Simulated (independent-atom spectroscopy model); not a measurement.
Calculated core-loss signals from Born partial cross sections, each subshell integrated from its own tabulated edge; fine structure, white lines and giant resonances are missing. Listed are K, p, d and f edges from 35 to 3200 eV; where a pair is split by more than 0.35 of the window only the lower edge is given, and overlap of windows is ignored. Conditions: 200 keV beam, collection semi-angle 20 mrad, window 50 eV.

Question: Every element of the compound shows at least one peak. Which elements are present, and in what ratio?

| edge (eV) | relative intensity |
| --- | --- |
| 75 | 68.3 |
| 295 | 100.0 |
| 685 | 7.9 |
| 933 | 2.2 |

In this model the signal per atom, relative to the largest, is 1.00 for the peak at 75, 0.732 for the peak at 295, 0.0289 for the peak at 685.

Answer: K₂CuF₄. Assignments: 75 Cu M2,3, 295 K L2,3, 685 F K, 933 Cu L3. Intensity over signal per atom gives Cu 68.3/1.00 ≈ 68, K 100.0/0.732 ≈ 140, F 7.9/0.0289 ≈ 270, in the ratio 1 : 2 : 4.
